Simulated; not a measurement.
A starting guess for TiSi$_{2}$ in its metastable C49 phase (the stable one is C54):

```xyz
6
Lattice="1.7760 -7.0086 0.0000 1.7760 7.0086 0.0000 0.0000 0.0000 3.4948" Properties=species:S:1:pos:R:3 pbc="T T T"
Si     1.7760    -6.1536     2.6211
Si     1.7760     6.1536     0.8737
Si     1.7760     3.5043     2.6211
Si     1.7760    -3.5043     0.8737
Ti     1.7760    -1.4578     2.6211
Ti     1.7760     1.4578     0.8737
```

What pressure and largest force component does r²SCAN (plane waves, PAW) find here?

-2.0 GPa and 0.62 eV/Å.

Cell and atoms are relaxed under the start's symmetry. What changes?

The volume shrinks by 2.5 % and the energy changes by -21 meV/atom; space group Cmcm. Structure at the end of this first relaxation, on a coarse k-mesh:
```xyz
6
Lattice="1.7644 -6.7450 0.0000 1.7644 6.7450 0.0000 0.0000 0.0000 3.5656" Properties=species:S:1:pos:R:3 pbc="T T T"
Si     1.7644    -5.9561     2.6742
Si     1.7644     5.9561     0.8914
Si     1.7644     3.3662     2.6742
Si     1.7644    -3.3662     0.8914
Ti     1.7644    -1.3892     2.6742
Ti     1.7644     1.3892     0.8914
```

The cell was relaxed with r²SCAN under the symmetry of its start. The run is not spin-polarised.

Potentials: the later of the program's two PAW sets.
